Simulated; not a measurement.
BaGaSnH in space group P3m1 (No. 156; Ba on 1b, Ga on 1a, Sn on 1c, H on 1a) under volume change, the unnamed program at the PBEsol level (PAW), shape and atoms relaxed at each volume.

```
V (Å³/atom)  E − E(relaxed) (meV/atom)  P (GPa)  gap on the k-mesh (eV)
-----------  -------------------------  -------  ----------------------
21.068                            26.7     4.43                    0.50
21.762                             [?]      [?]                     [?]
22.457                             2.7     1.26                    0.43
23.151                             0.0     0.00                    0.32
23.846                             2.4    -1.09                    0.21
24.540                             9.2    -2.02                    0.11
25.235                             [?]      [?]                     [?]
```

Q: What belongs in the gaps?

A: 
- 25.235, E − E(relaxed) (meV/atom): 19.8
- 25.235, P (GPa): -2.82
- 25.235, gap on the k-mesh (eV): 0.01
- 21.762, E − E(relaxed) (meV/atom): 11.3
- 21.762, P (GPa): 2.73
- 21.762, gap on the k-mesh (eV): 0.47

Q: What does a third-order Birch–Murnaghan fit give for V₀, B₀ and B′?

A: V₀ = 23.15 Å³/atom, B₀ = 38.9 GPa, B′ = 4.0.

The workflow started from a Materials Project entry (that database holds measured and hypothetical structures alike); the Crystallography Open Database files this formula in space group No. 156, but the cells were not matched. Whether it is the stable phase at ambient conditions was not checked. The PBEsol relaxation kept the symmetry of its start; whether a distortion lowers the energy is not shown. Scalar-relativistic: spin–orbit coupling is off unless named, which matters more the heavier the elements.

Potentials: the later of the program's two PAW sets.
